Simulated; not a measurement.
Polymorphs of TaS2, each relaxed with the unnamed program at the PBE level (PAW):

A: P6_3/mmc, a = b = 3.3406 Å, c = 13.9507 Å, α = β = 90.00°, γ = 120.00°

B: Pnnm, a = 5.820 Å, b = 6.187 Å, c = 3.350 Å, α = 90.00°, β = 90.00°, γ = 90.00°

C: R3m, a = 3.358 Å, b = 3.358 Å, c = 39.785 Å, α = 90.00°, β = 90.00°, γ = 120.00°

D: CdI2 type (P-3m1), a = b = 3.3765 Å, c = 6.6785 Å, α = β = 90.00°, γ = 120.00°

E: fluorite (Fm-3m), a = b = c = 6.0341 Å, α = β = γ = 90.00°

**Question.** Order them by energy per atom at 0 K (lowest first) at the level PBE.

**Answer.** A (+0 meV/atom), C (+8 meV/atom), D (+22 meV/atom), B (+170 meV/atom), E (+584 meV/atom)

Constructed cells (a structure type filled with these elements, in neither database checked): B; E. Not the usual ambient phase: A; B; C; E. Relaxed far from the usual cell of the phase: A; D. Began spin-polarised and lost the moments: C. Weakly bound layers, chains or molecules computed without a dispersion correction, so cells and soft constants are ill determined: A; C; D. All cells were relaxed under the symmetry of their starts (and spin orders); stability against distortions was not tested throughout. Rows with no word on spin ran without spin polarisation. Scalar-relativistic: spin–orbit coupling is off unless named, which matters more the heavier the elements.

Energies hold the estimated change up to a 700 eV cutoff; steps of a few meV lie near the error of the meshes.

Potentials: the later of the program's two PAW sets.
